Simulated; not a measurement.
The relaxed structure here is a generated cell of HfN: the first start was made by a random draw of sites in a space group, and the end was not matched to a known phase here, so it may be hypothetical. Known forms of HfN include space group No. 225.

The end point of a relaxation of HfN. Space group Fmm2 (No. 42). Computed with PBE (plane waves to 420 eV, PAW, scalar-relativistic).

Space group Fmm2 (No. 42); a = 3.847 Å, b = 11.056 Å, c = 5.361 Å, α = β = γ = 90.00°

```json
[
 {"atom": "Hf", "site": "8c", "symmetry": "m..", "x": "0.0000", "y": "0.1344", "z": "0.1104"},
 {"atom": "N", "site": "8d", "symmetry": ".m.", "x": "0.1815", "y": "0.0000", "z": "0.3991"}
]
```
(The calculation used a cell of 4 atoms; values per cell refer to that cell.)

```yaml
volume_per_atom: 14.25 Å³
band_gap: no gap (metallic)
Density of states at the Fermi level: about 0.20 states/eV/atom (0.05 eV Fermi–Dirac broadening, 15×15×9 k-mesh)
shortest_distances: N–N 1.40 Å; Hf–N 2.23 Å; Hf–Hf 2.97 Å
k-mesh: 15×15×9
```

The relaxed cell holds bonded N–N pairs (1.40 Å). No spin polarisation in the result.

It was reached from a disturbed copy of a P6/mmm (No. 191) cell, against which it lies -0.93 eV/atom.
